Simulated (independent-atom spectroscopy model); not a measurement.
# X-ray reflectivity of CdTe / InP

Model calculation of the specular X-ray reflectivity by Parratt recursion with Névot-Croce roughness and Henke factors; no beam divergence or background; θ is the grazing angle of incidence, not 2θ. Photon energy 8047.8 eV; layers from the top.

| layer | density (g/cm³) | thickness (nm) | roughness of its top (nm) |
| --- | --- | --- | --- |
| CdTe | 5.21 | 1.77 | 0.14 |
| InP | 4.81 | substrate | 0.59 |

(θ (°), log₁₀ R): (0.100, -0.03), (0.150, -0.05), (0.200, -0.08), (0.250, -0.12), (0.300, -0.38), (0.350, -1.02), (0.400, -1.41), (0.450, -1.69), (0.500, -1.93), (0.550, -2.13), (0.600, -2.30), (0.650, -2.46), (0.700, -2.60), (0.750, -2.73), (0.800, -2.85), (0.850, -2.96), (0.900, -3.06), (0.950, -3.16), (1.000, -3.25), (1.050, -3.34), (1.100, -3.42), (1.150, -3.50), (1.200, -3.58), (1.250, -3.65), (1.300, -3.72), (1.350, -3.79), (1.400, -3.86), (1.450, -3.92), (1.500, -3.98), (1.550, -4.05), (1.600, -4.10), (1.650, -4.16), (1.700, -4.22), (1.750, -4.27), (1.800, -4.33), (1.850, -4.38), (1.900, -4.43), (1.950, -4.48), (2.000, -4.53), (2.050, -4.58), (2.100, -4.63), (2.150, -4.67), (2.200, -4.72), (2.250, -4.76), (2.300, -4.81), (2.350, -4.85), (2.400, -4.89), (2.450, -4.93), (2.500, -4.97), (2.550, -5.01), (2.600, -5.05), (2.650, -5.09), (2.700, -5.12), (2.750, -5.16), (2.800, -5.20), (2.850, -5.23), (2.900, -5.27), (2.950, -5.30), (3.000, -5.34), (3.050, -5.37)

The reflectivity stays below one half from 0.3° on. Away from its ends the grid shows no minima deeper than 0.02 in log₁₀ R, and log₁₀ R is -5.4 at 3.05°.
